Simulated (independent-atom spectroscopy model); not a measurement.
## Microprobe k-ratios of GeS₂F₁₂

Material: GeS₂F₁₂, density 2.84 g/cm³ (from a DFT-relaxed cell). k-ratios are calculated against notional pure-element standards by Monte Carlo with 8000 tracks; absorption is included, secondary fluorescence is not, and H to Be give no line. Absorption of lines under 1 keV comes from tables that are poor there, so their k-ratios are uncertain by tens of per cent; lines near an edge of the matrix are ill-defined too.

Input settings:

```yaml
task: "epma"
elements: ["Ge", "S", "F"]
counts: [1, 2, 12]
density: 2.84   # g/cm^3
beam_energy: 20.0   # keV
take_off_angle: 52.5   # deg
```

Beam 20 keV at normal incidence, take-off angle 52.5°.

```
 line  mass share (%)  k-ratio  k / mass fraction  escaping fraction  mean depth (nm)
Ge Lα            19.9    0.104               0.52               0.39             1100
 S Kα            17.6    0.146               0.83               0.75             1100
 F Kα            62.5    0.404               0.65               0.41             1200
```

Run: 0.73 s of CPU time on 1 thread of Intel(R) Xeon(R) Processor @ 2.60GHz (shared host), peak memory 0.87 GiB. The time includes the standards where they had not yet been cached.
